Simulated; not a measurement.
Consider the following.

SnO:
```xyz
2
Lattice="0.0000 2.7397 2.7397 2.7397 0.0000 2.7397 2.7397 2.7397 0.0000" Properties=species:S:1:pos:R:3 pbc="T T T"
O      1.3698     1.3698     1.3698
Sn     0.0000     0.0000     0.0000
```

This is the PBE-relaxed structure.

Task: All from plane-wave PAW PBE, unless another level is named. Estimate the electronic character.

Result: metallic (no gap).

Task: And the formation energy from the elements (no fitted shifts)?

Result: -0.79 eV/atom.

Task: What about the gap with spin–orbit coupling?

Result: none (metallic).

Space group F-43m (zinc blende). The start of the workflow was typed in or built on a structure type; neither database checked (COD, Materials Project) lists it. It is not the phase usual at ambient conditions (space group No. 129). The PBE relaxation kept the symmetry of its start; its stability against distortions is not shown here. The volume moved by 23 % from the start of the relaxation. The references are the lowest solids computed at this level, not always the standard phases (solids in place of the gases). Scalar-relativistic: spin–orbit coupling is off unless named, which matters more the heavier the elements.

Potentials: the later of the program's two PAW sets.
